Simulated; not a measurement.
## Calculated with an electronic-structure code: SnHPt, settings compared

Input:

```yaml
crystal:
  lattice:
    - [3.433458, 5.94692, 0.0]
    - [-3.433458, 5.94692, 0.0]
    - [0.0, 0.0, 3.361937]
  atoms:
    - { symbol: Sn, position: [0.7349, 0.2651, 0.5] }
    - { symbol: Sn, position: [0.2651, 0.0, 0.5] }
    - { symbol: Sn, position: [0.0, 0.7349, 0.5] }
    - { symbol: Pt, position: [0.3333, 0.3334, 0.5] }
    - { symbol: Pt, position: [0.6667, 0.6666, 0.5] }
    - { symbol: H, position: [0.40225, 0.59775, 0.0] }
    - { symbol: H, position: [0.59775, 0.0, 0.0] }
    - { symbol: H, position: [0.0, 0.40225, 0.0] }
    - { symbol: Pt, position: [0.0, 0.0, 0.0] }
  symmetry: { tolerance: 0.0003 }
kpoints:
  mp_grid: { grid: [3, 3, 5], shift: [0, 0, 0] }
magnetization:
  spin_polarized: false
scf:
  occupations: { method: gaussian, width: 0.0264 }
hamiltonian:
  pseudopotentials: { kind: paw }
  xc: r2scan
basis:
  ecutwfc: 500
output:
  forces: true
  stress: true
  eigenvalues: true
  write_density: true
  write_potential: true
  elf: true
  volumetric_format: npy
```

Launch command:

```bash
dft run input.yaml --threads 1 --pin off --max-ram 2560MiB --backend cpu --events-out ev --progress --plain --runs-dir out
```

Origin of the cell: a known structure type with other elements, at an estimated volume, so it need not be a known compound.

Output of this run (shortened):

```
SCF iter   1: F=—  HF=-55767.432879 eV  Δρ=1.18e-2  dr2=2.92e-1  dr2_τ=9.30e-2  defer=2
SCF iter   2: F=—  HF=-55767.448048 eV  Δρ=5.12e-3  dr2=4.72e-2  dr2_τ=1.96e-2  defer=38
SCF iter   3: F=—  HF=-55767.447807 eV  Δρ=2.71e-3  dr2=8.43e-3  dr2_τ=1.02e-3  defer=38
SCF iter   4: F=—  HF=-55767.449238 eV  Δρ=1.15e-3  dr2=1.85e-3  dr2_τ=2.05e-4  defer=38
SCF iter   5: F=—  HF=-55767.449763 eV  Δρ=2.68e-4  dr2=9.81e-5  dr2_τ=3.80e-6  defer=38
SCF iter   6: F=—  HF=-55767.449866 eV  Δρ=7.95e-5  dr2=1.20e-5  dr2_τ=4.79e-7  defer=38
SCF iter   7: F=—  HF=-55767.449869 eV  Δρ=2.42e-5  dr2=1.17e-6  dr2_τ=7.82e-8  defer=38
SCF iter   8: F=-55767.449870 eV  HF=-55767.449870 eV  Δρ=6.19e-6  dr2=5.73e-8  dr2_τ=4.21e-9
SCF 1 converged in 8 iterations: F = -55767.449870 eV  dr2 = 5.73e-8
SCF converged after 8 iterations
Free energy (F): -55767.449870 eV
Harris-Foulkes:  -55767.449870 eV  (|F-HF|=1.02e-8)
Internal energy: -55767.446451 eV  (E = F + TS)
E sigma→0 (E₀):  -55767.448161 eV
Entropy (-TS):   -0.003418 eV (-0.380 meV/atom)
Fermi energy:    13.867994 eV
--- Per-component energies (eV) ---
  E_band       = -1070.845488
  E_kinetic    = 2531.382378
  E_local      = -9512.140640  (includes V_loc(G=0)·N_el)
  E_nonlocal   = 516.186566
  E_hartree    = 4339.394743
  E_xc         = -1904.455444
  E_vxc        = -1369.974568  (∫ρ·V_xc dr)
  E_paw        = -40928.696943  (= ΣΔE_a)
  E_vpaw       = -2002.761691  (= ΣTr[D̂ρ^β])
  E_aug_tail   = -0.000469  (compensation charges beyond the density's cutoff)
  E_vtau       = 87.672362  (kinetic-family band-sum trace: ∫τ·v_τ [+ j·A + Jᵃ·Aᵃ] dr)
  E_ewald      = -10810.628119
  E_core_change = 1.511476  (= ΣΔE_core)
  E_smearing   = -0.003418  (= −TS)
  Σ components = -55767.449870   (vs F -55767.449870, Δ=0.00e0)
--- Forces (eV/Å), atoms counted from 1 ---
  atom   1  Sn    -3.895901     0.000000     0.000000
[… 3 lines left out …]
  atom   5  Pt     0.000000     0.000000     0.000000
  atom   6  H      0.328498    -0.000000    -0.000000
  atom   7  H     -0.164249    -0.284488     0.000000
  atom   8  H     -0.164249     0.284488     0.000000
  atom   9  Pt    -0.000000     0.000000     0.000000
  max |Σ_I F_I| component: 1.15e-15 eV/Å
--- Stress (GPa, compression-positive) ---
       17.147140       0.000000      -0.000000
       -0.000000      17.147140      -0.000000
       -0.000000      -0.000000      15.867957
  P = ⅓ Tr σ = 16.7207 GPa (167.207 kbar)
```

The same input was run again with these changes:

1. `scf.eigensolver.kind` default → davidson
2. `scf.lower_state_search` default → "off"; `hamiltonian.xc` r2scan → lda; `scf.eigensolver.kind` default → davidson; `basis.precision` default → f64
3. `magnetization` { spin_polarized: false } → { spin_polarized: true } (starts: random); `kpoints.mp_grid.grid` [3, 3, 5] → [4, 4, 8]; `scf.occupations.width` 0.0264 → default; `scf.occupations.method` gaussian → tetrahedron; typed moments: Sn1 -4, Sn2 -4, Sn3 -2, Pt4 1, Pt5 -1, H6 4, H7 -0.5, H8 0.5, Pt9 4
4. `hamiltonian.pseudopotentials` { kind: paw } → { kind: nc }; `accuracy` default → high

```json
{"run": "base", "end": "converged", "SCF iterations": "8", "P (GPa)": "16.72", "max force component (eV/Å)": "3.896", "moment (μB)": "–", "ΔE(σ→0) (meV/atom)": "0"}
{"run": "1", "end": "converged", "SCF iterations": "9", "P (GPa)": "16.72", "max force component (eV/Å)": "3.896", "moment (μB)": "–", "ΔE(σ→0) (meV/atom)": "0.00"}
{"run": "2", "end": "converged", "SCF iterations": "7", "P (GPa)": "10.70", "max force component (eV/Å)": "3.661", "moment (μB)": "–", "ΔE(σ→0) (meV/atom)": "–"}
{"run": "3", "end": "cut by time", "SCF iterations": "21", "P (GPa)": "–", "max force component (eV/Å)": "–", "moment (μB)": "–", "ΔE(σ→0) (meV/atom)": "–"}
{"run": "4", "end": "converged", "SCF iterations": "13", "P (GPa)": "16.41", "max force component (eV/Å)": "3.725", "moment (μB)": "–", "ΔE(σ→0) (meV/atom)": "–"}
```

Energies are compared only where functional, datasets, charge and starting cell are the same.

Caveats of the base run: no moments, though an odd count or open d shells may carry them; no spin-orbit coupling, though heavy elements are present; the k mesh is coarse if the cell is a metal.

Run 4: the cutoff lies below the datasets' advice.

The base run took 25 s on 1 thread of Intel(R) Xeon(R) Platinum 8488C (Sapphire Rapids) (shared host), peak memory 0.72 GiB, from the program's own first density.
